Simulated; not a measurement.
An input:

Input:
```yaml
crystal:
  lattice:
    - [-2.0908972136, 2.0908972136, 4.9575497584]
    - [2.0908972136, -2.0908972136, 4.9575497584]
    - [2.0908972136, 2.0908972136, -4.9575497584]
  atoms:
    - { symbol: La, position: [0.0, 0.0, 0.0] }
    - { symbol: Ni, position: [0.25, 0.75, 0.5] }
    - { symbol: Ni, position: [0.75, 0.25, 0.5] }
    - { symbol: Ge, position: [0.6365278756, 0.6365278756, 0.0] }
    - { symbol: Ge, position: [0.3634721244, 0.3634721244, 0.0] }
kpoints:
  mp_grid: { grid: [14, 14, 14] }
hamiltonian:
  xc: r2scan
  pseudopotentials: { kind: paw }
scf:
  occupations: { method: gaussian, width: 0.05 }
relax:
  f_tol: 0.01
  max_steps: 60
  cell: { stress_tol: 0.015 }
output: { eigenvalues: true }
```

Q: How many symmetry operations and irreducible k-points will the run report?

A: 16 operations, 244 of 2744 k-points.

Q: With a cutoff of 500 eV, how many plane waves at Γ?

A: 2211.

It took roughly 13 core-minutes on shared server cores.

Space group I4/mmm. The first step of the workflow began from a Materials Project structure, measured or hypothetical; the Crystallography Open Database copy checked does not list it. Its standing as an ambient phase is unchecked. Symmetry was held in the r²SCAN relaxation; its stability against distortions is not shown here. The run is not spin-polarised. Spin–orbit coupling is left out wherever it is not named.

Potentials: the later of the program's two PAW sets.

The program is a plane-wave DFT code.
